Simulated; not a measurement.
A starting guess for Y2N:

```
CELL_PARAMETERS angstrom
      3.45641     0.00000     0.00000
     -1.72821     2.99334     0.00000
      0.00000     0.00000     5.57591
ATOMIC_POSITIONS crystal
  N  0.00000 0.00000 0.00000
  Y  0.33333 0.66667 0.25200
  Y  0.66667 0.33333 0.74800
```

Problem. What pressure and largest force component does PBE in a plane-wave PAW code find here?

Solution. 5.4 GPa and 1.93 eV/Å.

Problem. Cell and atoms are relaxed under the start's symmetry. What changes?

Solution. The volume grows by 10.5 % and the energy changes by -136 meV/atom; space group P-3m1. Structure at the end of this first relaxation, on a coarse k-mesh:
```
CELL_PARAMETERS angstrom
      3.50986     0.00000     0.00000
     -1.75493     3.03963     0.00000
      0.00000     0.00000     5.97374
ATOMIC_POSITIONS crystal
  N  0.00000 0.00000 0.00000
  Y  0.33333 0.66667 0.22262
  Y  0.66667 0.33333 0.77738
```

A made-up cell: these elements were put on the sites of a structure type; neither database checked (COD, Materials Project) lists it. Its standing as an ambient phase is unchecked. The cell was relaxed with PBE under the symmetry of its start; its stability against distortions is not shown here. No spin polarisation was allowed.

Potentials: the earlier of the program's two PAW sets.
